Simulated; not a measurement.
A starting guess for SrAlO2F:

```yaml
crystal:
  lattice:
    - [3.87220, 0.00000, 0.00000]
    - [0.00000, 3.87220, 0.00000]
    - [0.00000, 0.00000, 3.61600]
  atoms:
    - { symbol: Sr, position: [0.50000, 0.50000, 0.50000] }
    - { symbol: Al, position: [0.00000, 0.00000, 0.00000] }
    - { symbol: O, position: [0.50000, 0.00000, 0.00000] }
    - { symbol: O, position: [0.00000, 0.50000, 0.00000] }
    - { symbol: F, position: [0.00000, 0.00000, 0.50000] }
```

Q: What pressure does PBEsol (plane waves, PAW) find here?

A: 0.3 GPa.

Q: Cell and atoms are relaxed under the start's symmetry. What changes?

A: The volume grows by 0.2 % and the energy changes by -28 meV/atom; space group P4/mmm. Structure at the end of this first relaxation, on a coarse k-mesh:
```yaml
crystal:
  lattice:
    - [3.77584, 0.00000, 0.00000]
    - [0.00000, 3.77584, 0.00000]
    - [0.00000, 0.00000, 3.81236]
  atoms:
    - { symbol: Sr, position: [0.50000, 0.50000, 0.50000] }
    - { symbol: Al, position: [0.00000, 0.00000, 0.00000] }
    - { symbol: O, position: [0.50000, 0.00000, 0.00000] }
    - { symbol: O, position: [0.00000, 0.50000, 0.00000] }
    - { symbol: F, position: [0.00000, 0.00000, 0.50000] }
```

The start of the workflow was typed in or built on a structure type; neither database checked (COD, Materials Project) lists it. Whether it is the stable phase at ambient conditions was not checked. Symmetry was held in the PBEsol relaxation; its stability against distortions is not shown here.

Potentials: the earlier of the program's two PAW sets. The files were generated under PBE; for other functionals the program regenerates the frozen cores, and for LDA and PBEsol the local potential too.
